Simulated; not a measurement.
A run. Input:

Input:
```yaml
crystal:
  lattice:
    - [3.1575385864, 0.0, 0.0]
    - [-1.5787692932, 2.7345086292, 0.0]
    - [0.0, 0.0, 7.8032911684]
  atoms:
    - { symbol: Sc, position: [0.3333333333, 0.6666666667, 0.7205052276] }
    - { symbol: Sc, position: [0.3333333333, 0.6666666667, 0.2794947724] }
    - { symbol: Si, position: [0.0, 0.0, 0.0] }
    - { symbol: B, position: [0.0, 0.0, 0.5] }
    - { symbol: B, position: [0.6666666667, 0.3333333333, 0.5] }
kpoints:
  mp_grid: { grid: [15, 15, 6] }
basis: { xc_grid: 2 }
hamiltonian:
  xc: pbe
  pseudopotentials: { paw: { folder: ./paw }, kind: paw }
scf:
  occupations: { method: gaussian, width: 0.05 }
relax:
  f_tol: 0.01
  max_steps: 60
  cell: { stress_tol: 0.015 }
output: { eigenvalues: true }
```

Output (shortened):

```
Pseudopotential: Sc, paw, valence charge 11
Pseudopotential: Si, paw, valence charge 4
Pseudopotential: B, paw, valence charge 3
Functional definition: PBE
Crystal: 5 atoms, lattice volume = 67.376 Å³
Basis set: ecut = 420 eV, 1299 PW (Γ), exchange–correlation on 48×48×108 points (8 copies of the dense FFT grid, shifted against one another)
Bands: 21, of which v1, the nominal top of the filled ones, is band 16 counted from 1 (15 counted from 0)
Symmetry: 12 space group operations
Space group: P-6m2 (ITA 187), of the structure as read, at distance tolerance 4.1e-5 Å
k-points: 108 of 1350 (time reversal used)
SCF iter   1: F=—  HF=-5224.165614 eV  |F-HF|=—  |Δ(HF+E_count)|=         —  Δρ=5.11e-2  dr2=8.87e0  ethr=3.10e-3  ⟨swp⟩=5.7  Hψ=10521  notcnv=0
preconditioner: auto → Kerker (q_TF=auto, 2.410 Å⁻¹)
SCF iter   2: F=—  HF=-5223.174939 eV  |F-HF|=—  |Δ(HF+E_count)|=   9.91e-1  Δρ=2.79e-2  dr2=3.04e0  ethr=3.10e-3  ⟨swp⟩=2.3  Hψ=4171  notcnv=0  defer=57
SCF iter   3: F=—  HF=-5222.701059 eV  |F-HF|=—  |Δ(HF+E_count)|=   4.74e-1  Δρ=4.95e-3  dr2=6.02e-2  ethr=3.10e-3  ⟨swp⟩=2.4  Hψ=4097  notcnv=0  defer=61
SCF iter   4: F=—  HF=-5222.692026 eV  |F-HF|=—  |Δ(HF+E_count)|=   9.03e-3  Δρ=1.63e-3  dr2=3.26e-3  ethr=1.88e-4  ⟨swp⟩=2.1  Hψ=3552  notcnv=0  defer=61
SCF iter   5: F=—  HF=-5222.691293 eV  |F-HF|=—  |Δ(HF+E_count)|=   7.34e-4  Δρ=3.64e-4  dr2=1.58e-4  ethr=1.02e-5  ⟨swp⟩=2.5  Hψ=3327  notcnv=0  defer=61
SCF iter   6: F=—  HF=-5222.691258 eV  |F-HF|=—  |Δ(HF+E_count)|=   3.51e-5  Δρ=7.32e-5  dr2=7.38e-6  ethr=4.95e-7  ⟨swp⟩=2.0  Hψ=2929  notcnv=0  defer=61
SCF iter   7: F=—  HF=-5222.691213 eV  |F-HF|=—  |Δ(HF+E_count)|=   4.43e-5  Δρ=2.06e-5  dr2=2.35e-7  ethr=2.31e-8  ⟨swp⟩=2.9  Hψ=3739  notcnv=0  defer=61
SCF iter   8: F=-5222.691213 eV  HF=-5222.691213 eV  |F-HF|=6.35e-9  |Δ(HF+E_count)|=   1.44e-8  Δρ=3.80e-6  dr2=1.31e-8  ethr=3.13e-10  ⟨swp⟩=8.1  Hψ=10490  notcnv=0
SCF 1 converged in 8 iterations: F = -5222.691213 eV  dr2 = 1.31e-8
relax step   1: F+E_penalty+E_count = -5222.69121343 eV  Δ(F+E_penalty+E_count) = +0.000e0 eV  max|allowed force component| = 2.126e-2 eV/Å  Δτ_max = 0.0000 Å  P = +0.046 GPa  Ω = 67.376 Å³  (8 SCF iters, dr2 threshold 1.00e-7 eV, accepted)
Crystal: 5 atoms, lattice volume = 67.406 Å³
iter 1 solved again at ethr=7.40e-7 eV; its pass at ethr=3.10e-3 eV (dr2=2.37e-4 eV) is discarded
SCF iter   1: F=—  HF=-5222.691318 eV  |F-HF|=—  |Δ(HF+E_count)|=         —  Δρ=2.36e-4  dr2=2.31e-4  ethr=7.40e-7  ⟨swp⟩=2.3  Hψ=13531  notcnv=0
preconditioner: auto → Kerker (q_TF=auto, 2.410 Å⁻¹)
SCF iter   2: F=—  HF=-5222.691302 eV  |F-HF|=—  |Δ(HF+E_count)|=   1.57e-5  Δρ=1.45e-4  dr2=1.06e-4  ethr=7.22e-7  ⟨swp⟩=1.0  Hψ=2268  notcnv=0
SCF iter   3: F=—  HF=-5222.691244 eV  |F-HF|=—  |Δ(HF+E_count)|=   5.84e-5  Δρ=3.00e-5  dr2=2.15e-6  ethr=3.32e-7  ⟨swp⟩=1.9  Hψ=2502  notcnv=0
iter 4 did not close the SCF: its close was put off for the readings that it lacked (scf_convergence_deferred on its scf_iter line)
SCF iter   4: F=-5222.691243 eV  HF=-5222.691243 eV  |F-HF|=3.89e-8  |Δ(HF+E_count)|=   5.75e-7  Δρ=9.63e-6  dr2=7.48e-8  ethr=6.71e-9  ⟨swp⟩=1.9  Hψ=2537  notcnv=0
iter 5 did not close the SCF: its close was put off for the readings that it lacked (scf_convergence_deferred on its scf_iter line)
SCF iter   5: F=-5222.691243 eV  HF=-5222.691243 eV  |F-HF|=4.74e-9  |Δ(HF+E_count)|=   1.72e-8  Δρ=1.82e-6  dr2=6.12e-9  ethr=2.34e-10  ⟨swp⟩=2.0  Hψ=3111  notcnv=0
SCF iter   6: F=-5222.691243 eV  HF=-5222.691243 eV  |F-HF|=7.37e-11  |Δ(HF+E_count)|=  9.34e-10  Δρ=4.56e-7  dr2=1.43e-10  ethr=1.91e-11  ⟨swp⟩=2.5  Hψ=7219  notcnv=0
SCF 2 converged in 6 iterations: F = -5222.691243 eV  dr2 = 1.43e-10
relax step   2: F+E_penalty+E_count = -5222.69124297 eV  Δ(F+E_penalty+E_count) = -2.955e-5 eV  max|allowed force component| = 1.852e-2 eV/Å  Δτ_max = 0.0016 Å  P = -0.056 GPa  Ω = 67.406 Å³  energy of the carried Pulay correction = -9.813e-6 eV  (6 SCF …
Crystal: 5 atoms, lattice volume = 67.391 Å³
iter 1 solved again at ethr=1.76e-7 eV; its pass at ethr=3.10e-3 eV (dr2=5.63e-5 eV) is discarded
SCF iter   1: F=—  HF=-5222.691353 eV  |F-HF|=—  |Δ(HF+E_count)|=         —  Δρ=1.09e-4  dr2=5.53e-5  ethr=1.76e-7  ⟨swp⟩=2.6  Hψ=13611  notcnv=0
preconditioner: auto → Kerker (q_TF=auto, 2.410 Å⁻¹)
SCF iter   2: F=—  HF=-5222.691304 eV  |F-HF|=—  |Δ(HF+E_count)|=   4.86e-5  Δρ=6.71e-5  dr2=2.51e-5  ethr=1.73e-7  ⟨swp⟩=1.0  Hψ=2268  notcnv=0
SCF iter   3: F=—  HF=-5222.691300 eV  |F-HF|=—  |Δ(HF+E_count)|=   3.68e-6  Δρ=1.40e-5  dr2=4.93e-7  ethr=7.84e-8  ⟨swp⟩=1.9  Hψ=2504  notcnv=0
iter 4 did not close the SCF: its close was put off for the readings that it lacked (scf_convergence_deferred on its scf_iter line)
SCF iter   4: F=-5222.691300 eV  HF=-5222.691300 eV  |F-HF|=7.61e-9  |Δ(HF+E_count)|=   1.35e-7  Δρ=4.40e-6  dr2=1.50e-8  ethr=1.54e-9  ⟨swp⟩=2.0  Hψ=2555  notcnv=0
iter 5 did not close the SCF: its close was put off for the readings that it lacked (scf_convergence_deferred on its scf_iter line)
SCF iter   5: F=-5222.691300 eV  HF=-5222.691300 eV  |F-HF|=1.20e-9  |Δ(HF+E_count)|=   3.75e-9  Δρ=8.94e-7  dr2=1.53e-9  ethr=4.69e-11  ⟨swp⟩=2.0  Hψ=3124  notcnv=0
SCF iter   6: F=-5222.691300 eV  HF=-5222.691300 eV  |F-HF|=1.46e-11  |Δ(HF+E_count)|=  2.37e-10  Δρ=2.24e-7  dr2=3.21e-11  ethr=4.79e-12  ⟨swp⟩=2.1  Hψ=6879  notcnv=0
SCF 3 converged in 6 iterations: F = -5222.691300 eV  dr2 = 3.21e-11
relax step   3: F+E_penalty+E_count = -5222.69130008 eV  Δ(F+E_penalty+E_count) = -5.710e-5 eV  max|allowed force component| = 4.035e-4 eV/Å  Δτ_max = 0.0008 Å  P = -0.007 GPa  Ω = 67.391 Å³  energy of the carried Pulay correction = -4.964e-6 eV  (6 SCF …
Crystal: 5 atoms, lattice volume = 67.391 Å³
iter 1 solved again at ethr=1.93e-7 eV; its pass at ethr=3.10e-3 eV (dr2=6.16e-5 eV) is discarded
SCF iter   1: F=—  HF=-5222.691345 eV  |F-HF|=—  |Δ(HF+E_count)|=         —  Δρ=1.67e-6  dr2=6.49e-10  ethr=1.93e-7  ⟨swp⟩=2.7  Hψ=16018  notcnv=0
preconditioner: auto → Kerker (q_TF=auto, 2.410 Å⁻¹)
SCF iter   2: F=—  HF=-5222.691304 eV  |F-HF|=—  |Δ(HF+E_count)|=   4.02e-5  Δρ=7.95e-7  dr2=1.42e-10  ethr=2.03e-12  ⟨swp⟩=3.9  Hψ=5376  notcnv=0
SCF iter   3: F=—  HF=-5222.691304 eV  |F-HF|=—  |Δ(HF+E_count)|=  1.96e-10  Δρ=4.80e-7  dr2=4.87e-11  ethr=1.00e-12  ⟨swp⟩=1.0  Hψ=2268  notcnv=0
iter 4 did not close the SCF: its close was put off for the readings that it lacked (scf_convergence_deferred on its scf_iter line)
SCF iter   4: F=-5222.691304 eV  HF=-5222.691304 eV  |F-HF|=1.82e-12  |Δ(HF+E_count)|=  1.14e-10  Δρ=3.67e-8  dr2=8.01e-13  ethr=1.00e-12  ⟨swp⟩=1.0  Hψ=2268  notcnv=0
iter 5 did not close the SCF: its close was put off for the readings that it lacked (scf_convergence_deferred on its scf_iter line)
SCF iter   5: F=-5222.691304 eV  HF=-5222.691304 eV  |F-HF|=1.82e-12  |Δ(HF+E_count)|=  1.82e-12  Δρ=9.82e-9  dr2=8.26e-14  ethr=1.00e-12  ⟨swp⟩=1.0  Hψ=2268  notcnv=0
iter 6 did not close the SCF: its close was put off for the readings that it lacked (scf_convergence_deferred on its scf_iter line)
SCF iter   6: F=-5222.691304 eV  HF=-5222.691304 eV  |F-HF|=9.09e-13  |Δ(HF+E_count)|=  9.09e-13  Δρ=3.20e-9  dr2=1.84e-14  ethr=1.00e-12  ⟨swp⟩=1.0  Hψ=2268  notcnv=0
iter 7 did not close the SCF: its close was put off for the readings that it lacked (scf_convergence_deferred on its scf_iter line)
SCF iter   7: F=-5222.691304 eV  HF=-5222.691304 eV  |F-HF|=1.82e-12  |Δ(HF+E_count)|=  9.09e-13  Δρ=2.53e-9  dr2=5.96e-15  ethr=1.00e-12  ⟨swp⟩=1.0  Hψ=2268  notcnv=0
SCF iter   8: F=-5222.691304 eV  HF=-5222.691304 eV  |F-HF|=0.00e0  |Δ(HF+E_count)|=  1.82e-12  Δρ=1.59e-9  dr2=1.88e-15  ethr=1.00e-12  ⟨swp⟩=2.7  Hψ=6390  notcnv=0
SCF 4 converged in 8 iterations: F = -5222.691304 eV  dr2 = 1.88e-15
relax step   4: F+E_penalty+E_count = -5222.69130446 eV  Δ(F+E_penalty+E_count) = -4.389e-6 eV  max|allowed force component| = 3.958e-4 eV/Å  Δτ_max = 0.0000 Å  P = -0.007 GPa  Ω = 67.391 Å³  stress off target by 9.39e-3 GPa  SCF on the basis re-selected at …
basis re-selected at this cell: Δ(F+E_penalty+E_count) = -4.389e-6 eV, ΔP = +0.000 GPa vs the last step
the relaxation is at rest under the 12 symmetry operations that the run kept from its start: a minimum is not shown …
SCF converged after 8 iterations
Stability not checked: this state was not tested for a lower state beside it, because too few of the mixer's solves of this state at the end of the SCF gave a …
Free energy (F): -5222.691304 eV
Harris-Foulkes:  -5222.691304 eV  (|F-HF|=0.00e0)
Internal energy: -5222.687967 eV  (E = F + TS)
E sigma→0 (E₀):  -5222.689636 eV
Entropy (-TS):   -0.003338 eV (-0.668 meV/atom)
Fermi energy:    10.820620 eV
--- Per-component energies (eV) ---
  E_band       = -239.069633
  E_kinetic    = 557.033417
  E_local      = -1865.298805  (includes V_loc(G=0)·N_el)
  E_nonlocal   = 321.703764
  E_hartree    = 719.079848
  E_xc         = -296.118956
  E_vxc        = -339.229291  (∫ρ·V_xc dr)
  E_paw        = -2648.522904  (= ΣΔE_a)
  E_vpaw       = -351.438548  (= ΣTr[D̂ρ^β])
  E_aug_tail   = 0.000136  (compensation charges beyond the density's cutoff)
  E_ewald      = -2010.564467
  E_smearing   = -0.003338  (= −TS)
  E_closure    = 0.000000  (closes the sum)
  Σ components = -5222.691304   (vs F -5222.691304, Δ=0.00e0)
  [band-id]    e_kinetic+e_local+e_nonlocal+2·e_hartree+e_vxc+e_vpaw+e_augmentation_tail = -239.069632   (vs E_band -239.069633, Δ=1.37e-6)
--- Forces (eV/Å), atoms counted from 1 ---
  atom   1  Sc     0.00000000     0.00000000    -0.00039584
  atom   2  Sc     0.00000000     0.00000000     0.00039584
  atom   3  Si     0.00000000     0.00000000     0.00000000
  atom   4  B      0.00000000     0.00000000     0.00000000
  atom   5  B      0.00000000     0.00000000     0.00000000
  max |Σ_I F_I| component: 5.55e-17 eV/Å
--- Stress (GPa, compression-positive) ---
       -0.009394       0.000000       0.000000
        0.000000      -0.009394       0.000000
        0.000000       0.000000      -0.002821
  P = ⅓ Tr σ = -0.0072 GPa (-0.072 kbar)
--- Band table (eV; the first three rows and the last of 108) ---
  k-point 0: bands = ["-37.8096", "-37.8024", "-16.6265", "-16.5068", "-16.2373", "-16.2373", "-16.2292", "-16.2292", "-0.3871", "1.5559", "5.2954", "9.1645", "9.9498", "10.1166", "10.1166", "12.9817", "12.9817", "12.9944", "12.9944", "13.1593", "14.2665"]
  k-point 1: bands = ["-37.8095", "-37.8025", "-16.6238", "-16.5096", "-16.2372", "-16.2372", "-16.2293", "-16.2293", "-0.3599", "1.4811", "5.4747", "8.6159", "10.1190", "10.1190", "10.4401", "12.9304", "12.9304", "13.0424", "13.0424", "13.0581", "14.3031"]
  k-point 2: bands = ["-37.8094", "-37.8027", "-16.6179", "-16.5157", "-16.2370", "-16.2370", "-16.2294", "-16.2294", "-0.3004", "1.3337", "5.9216", "7.8412", "10.1240", "10.1240", "11.0453", "12.8147", "12.8680", "12.8680", "13.1097", "13.1097", "14.2836"]
  k-point 107: bands = ["-37.7366", "-37.7306", "-16.5631", "-16.5590", "-16.5485", "-16.5439", "-16.4995", "-16.4208", "3.6856", "3.6866", "5.4961", "5.7600", "8.1312", "8.3906", "9.5052", "9.5161", "9.5668", "11.4762", "14.1892", "14.1997", "14.4312"]
--- Relaxed structure (3 steps of the walk, 3 accepted, 1 SCFs on fresh bases) ---
  F+E_penalty+E_count = -5222.69130446 eV   max|allowed force component| = 3.958e-4 eV/Å   (the final SCF, on the basis selected at the relaxed cell)
  cell:  # Å, volume = 67.3912 Å³
    - [3.1563078009979395, 0.0, 0.0]
    - [-1.5781539004989698, 2.733442737827214, 0.0]
    - [0.0, 0.0, 7.811129158989728]
  atoms:
    - { symbol: Sc, position: [0.33333333333333337, 0.6666666666666667, 0.7206137337905686] }
    - { symbol: Sc, position: [0.33333333333333337, 0.6666666666666667, 0.27938626620943136] }
    - { symbol: Si, position: [-1.4802973661453342e-17, -2.3684757860264052e-17, 0.0] }
    - { symbol: B, position: [-1.4802973661453345e-17, -2.3684757860264052e-17, 0.5] }
    - { symbol: B, position: [0.666666666666667, 0.33333333333333337, 0.5] }
```

Cost: roughly 40 core-seconds on shared cores.

The start of the workflow was typed in or built on a structure type; neither database checked (COD, Materials Project) lists it. Whether it is the stable phase at ambient conditions was not checked. Symmetry was held in the PBE relaxation; its stability against distortions is not shown here. No spin polarisation was allowed.

Potentials: the earlier of the program's two PAW sets.

The program is a plane-wave DFT code.
